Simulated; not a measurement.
SiO₂ in space group Fd-3m (No. 227; Si on 8a, O on 16c) under volume change, PBE (plane waves, PAW), scaled uniformly.

```json
[
 {"V (Å³/atom)": "15.746", "E − E(relaxed) (meV/atom)": "74.1", "P (GPa)": "16.49", "gap on the k-mesh (eV)": "5.63"},
 {"V (Å³/atom)": "16.265", "E − E(relaxed) (meV/atom)": "31.2", "P (GPa)": "10.15", "gap on the k-mesh (eV)": "5.57"},
 {"V (Å³/atom)": "16.784", "E − E(relaxed) (meV/atom)": "7.4", "P (GPa)": "4.70", "gap on the k-mesh (eV)": "5.49"},
 {"V (Å³/atom)": "17.303", "E − E(relaxed) (meV/atom)": "0.0", "P (GPa)": "0.01", "gap on the k-mesh (eV)": "5.37"},
 {"V (Å³/atom)": "17.822", "E − E(relaxed) (meV/atom)": "?", "P (GPa)": "?", "gap on the k-mesh (eV)": "?"},
 {"V (Å³/atom)": "18.342", "E − E(relaxed) (meV/atom)": "?", "P (GPa)": "?", "gap on the k-mesh (eV)": "?"},
 {"V (Å³/atom)": "18.861", "E − E(relaxed) (meV/atom)": "54.8", "P (GPa)": "-10.49", "gap on the k-mesh (eV)": "4.80"}
]
```

Task: Some entries are withheld; supply them.

Result: 
- 18.342, E − E(relaxed) (meV/atom): 25.5
- 18.342, P (GPa): -7.51
- 18.342, gap on the k-mesh (eV): 5.03
- 17.822, E − E(relaxed) (meV/atom): 6.7
- 17.822, P (GPa): -4.03
- 17.822, gap on the k-mesh (eV): 5.22

Task: What does a third-order Birch–Murnaghan fit give for V₀, B₀ and B′?

Result: V₀ = 17.30 Å³/atom, B₀ = 145 GPa, B′ = 4.0.

Task: How does the gap respond to pressure near equilibrium?

Result: dE_g/d ln V ≈ -4.7 eV, so dE_g/dP = −(dE_g/d ln V)/B₀ ≈ 32 meV/GPa (for the gap sampled on this mesh).

This is the idealised structure of β-cristobalite, a high-temperature phase, computed here without thermal motion. Its Si–O–Si links are held straight by symmetry at every volume, so B₀ reflects bond compression and is far above that of real cristobalite, where the links bend. Symmetry was held in the PBE relaxation. At this level the phase is dynamically unstable (imaginary phonons).

Potentials: the later of the program's two PAW sets.
